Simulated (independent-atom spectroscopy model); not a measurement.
Line intensities are computed for a thin foil, without absorption or detector efficiency. Only a fixed set of main lines is modelled (Kα, Kβ; from Sc Lℓ, Lη, Lα, Lβ1-4,6,15, Lγ1-3; from Gd Mα and Mβ, which are rough), and Siegbahn partners within 80 eV are merged at their weighted mean. Lines under 0.5 % are left out. Conditions: 100 keV beam, spectrum up to 10 keV.

Task: Which composition gives this spectrum?

```tsv
energy (keV)	relative intensity
0.183	44.2
1.902	3.8
1.996	1.1
2.166	100.0
2.257	35.8
2.312	0.64
2.329	8.1
2.367	2.4
2.462	0.89
2.664	1.2
```

In this model the signal per atom, relative to the largest, is 0.295 for the peak at 0.183, 1.00 for the peak at 2.166.

A. Nb₃B₂
B. Nb₂B₅
C. Nb₂B
D. Nb₂B₃

Result: D. Assignments: 0.183 B Kα1,2, 1.902 Nb Lℓ, 1.996 Nb Lη, 2.166 Nb Lα1,2, 2.257 Nb Lβ1, 2.312 Nb Lβ6, 2.329 Nb Lβ3,4, 2.367 Nb Lβ2,15, 2.462 Nb Lγ1, 2.664 Nb Lγ2,3. Intensity over signal per atom gives B 44.2/0.295 ≈ 150, Nb 100.0/1.00 ≈ 100, in the ratio 3 : 2.
